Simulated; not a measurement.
Relaxed-ion elastic tensor of BP (rock salt, Fm-3m) in GPa (Voigt order), r²SCAN in a plane-wave PAW code; density 3.45 g/cm³, 10.07 Å³ per atom.

|  | 1 | 2 | 3 | 4 | 5 | 6 |
|---|---|---|---|---|---|---|
| 1 | 219 | 132 | 132 | 0.0 | 0.0 | 0.0 |
| 2 | 132 | 219 | 132 | 0.0 | 0.0 | 0.0 |
| 3 | 132 | 132 | 219 | 0.0 | 0.0 | 0.0 |
| 4 | 0.0 | 0.0 | 0.0 | 77.1 | 0.0 | 0.0 |
| 5 | 0.0 | 0.0 | 0.0 | 0.0 | 77.1 | 0.0 |
| 6 | 0.0 | 0.0 | 0.0 | 0.0 | 0.0 | 77.1 |

### Question
Is the crystal mechanically stable?

### Answer
Yes: the smallest eigenvalue of C is 77.1 GPa.

### Question
Work out the Voigt, Reuss and Hill averages.

### Answer
K_V = 161, K_R = 161, K_H = 161; G_V = 63.6, G_R = 58.8, G_H = 61.2 GPa.

### Question
Give Young's modulus, Poisson's ratio, Pugh's ratio and the universal anisotropy index.

### Answer
E = 9KG/(3K + G) = 163 GPa; ν = 0.33; K/G = 2.63 (ductile by the Pugh limit of 1.75); A_U = 5G_V/G_R + K_V/K_R − 6 = 0.41.

### Question
Estimate the sound speeds and the Debye temperature.

### Answer
v_l = √((K + 4G/3)/ρ) = 8390 m/s, v_t = √(G/ρ) = 4210 m/s, mean 4730 m/s; Θ = (h/k)(3n/4πV)^(1/3) v_m = 652 K.

### Question
Give the Zener ratio and Young's modulus along [100], [110] and [111].

### Answer
A = 2C44/(C11 − C12) = 1.78; 1/E = S11 − 2(S11 − S12 − S44/2)Γ with Γ = 0, 1/4, 1/3 gives 119, 171, 200 GPa.

The start of the workflow was typed in or built on a structure type; neither database checked (COD, Materials Project) lists it. It is not the phase usual at ambient conditions (space group No. 216). Symmetry was held in the r²SCAN relaxation; whether a distortion lowers the energy is not shown. Its formation energy is positive at this level, so the cell may be metastable or incomplete. As this level gives no gap, shear constants depend on the k-mesh and smearing (Fermi–Dirac, 0.1 eV here).

Potentials: the earlier of the program's two PAW sets. The files were generated under PBE; for other functionals the program regenerates the frozen cores, and for LDA and PBEsol the local potential too.
